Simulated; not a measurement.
Consider the following.

BaN:
Space group F-43m (No. 216); a = b = c = 5.952 Å, α = β = γ = 90.00°

| atom | site | symmetry | x | y | z |
|---|---|---|---|---|---|
| Ba | 4a | -43m | 0.0000 | 0.0000 | 0.0000 |
| N | 4c | -43m | 0.2500 | 0.2500 | 0.2500 |
(The calculation used a cell of 2 atoms; values per cell refer to that cell.)

This is the PBEsol-relaxed structure.

Question: All from PBEsol (plane waves, PAW), unless another level is named. Predict the Young's modulus.

Answer: 13.9 GPa.

Question: What about the elastic constants (relaxed ions, GPa)?

Answer: C11 = 45.6, C12 = 42.2, C44 = 9.4.

The start of the workflow was typed in or built on a structure type; neither database checked (COD, Materials Project) lists it. Whether it is the stable phase at ambient conditions was not checked. The cell was relaxed with PBEsol under the symmetry of its start; its stability against distortions is not shown here. Its formation energy is positive at this level, so the cell may be metastable or incomplete. With an odd number of electrons in the cell and no spin polarisation, the count alone makes it a metal. As this level gives no gap, shear constants depend on the k-mesh and smearing (Fermi–Dirac, 0.1 eV here). Spin–orbit coupling is left out wherever it is not named.

Potentials: the earlier of the program's two PAW sets. The files were generated under PBE; for other functionals the program regenerates the frozen cores, and for LDA and PBEsol the local potential too.
